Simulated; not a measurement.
The relaxed structure here is a generated cell of BP: the first start was made by placing the elements on the sites of a structure type, and the end was not matched to a known phase here, so it may be hypothetical. Known forms of BP include space group No. 216.

One stationary structure of BP. Calculation: r2SCAN (plane waves to 500 eV, PAW, scalar-relativistic).

```cif
data_B4P4
_chemical_formula_sum 'B4 P4'
_space_group_name_H-M_alt 'P 1'
_space_group_IT_number 1
_cell_length_a 4.27224
_cell_length_b 4.27224
_cell_length_c 5.17665
_cell_angle_alpha 90.000
_cell_angle_beta 90.000
_cell_angle_gamma 90.000
loop_
_space_group_symop_operation_xyz
  'x, y, z'
loop_
_atom_site_label
_atom_site_type_symbol
_atom_site_fract_x
_atom_site_fract_y
_atom_site_fract_z
_atom_site_occupancy
B1 B 0.35317 0.35317 0.50000 1
B2 B 0.64683 0.64683 0.50000 1
B3 B 0.85317 0.14683 0.00000 1
B4 B 0.14683 0.85317 0.00000 1
P1 P 0.50000 0.00000 0.75000 1
P2 P 0.00000 0.50000 0.75000 1
P3 P 0.50000 0.00000 0.25000 1
P4 P 0.00000 0.50000 0.25000 1
```

Q: Determine the symmetry and give the standard cell with its independent sites.

A: Space group P4₂/mnm (No. 136); a = b = 4.272 Å, c = 5.177 Å, α = β = γ = 90.00°

```csv
atom,site,symmetry,x,y,z
B,4g,m.2m,0.3532,0.3532,0.5000
P,4d,-4..,0.0000,0.5000,0.2500
```

Q: Give the shortest distances between elements (the closest pairs, up to four, under 3.6 Å).

A: B–B 1.77 Å; B–P 2.08 Å; P–P 2.59 Å.

| Property | Value |
|---|---|
| Volume per atom | 11.81 Å³ |
| Density | 2.94 g/cm³ |
| Band gap | no gap (metallic) |
| Density of states at the Fermi level | about 0.26 states/eV/atom (0.05 eV Fermi–Dirac broadening, 11×11×9 k-mesh) |

No spin polarisation in the result.

The run could not lose the symmetry of its start: the end is stationary, and may be a saddle point rather than a minimum.

It was reached from a disturbed copy of a P4₂/mmc (No. 131) cell, against which it lies -0.21 eV/atom.
